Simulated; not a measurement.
According to PBE (plane waves, PAW), SiS$_{2}$ in the tetragonal phase (I-42d; Si on 4a, S on 8d) relaxes to a = 5.652 Å, c = 8.716 Å. Si has 4 nearest neighbours from 2.15 Å (tetrahedral); S has 2 nearest neighbours from 2.15 Å (bent). Its formation energy from the elements is -0.63 eV/atom, with no fitted shifts.

The Kohn–Sham gap is 3.26 eV (indirect). Electrons at the band edge weigh 0.45, 0.64, 0.69 mₑ (principal values). The hole mass is 1.1, 1.1, 1.7 mₑ (principal values).

The bulk modulus is 23.6 GPa.

The workflow started from a Materials Project entry (that database holds measured and hypothetical structures alike); the Crystallography Open Database files this formula in space group No. 122, but the cells were not matched. Whether it is the stable phase at ambient conditions was not checked. The PBE relaxation kept the symmetry of its start; whether a distortion lowers the energy is not shown. The references are the lowest solids computed at this level, not always the standard phases.

Potentials: the later of the program's two PAW sets.
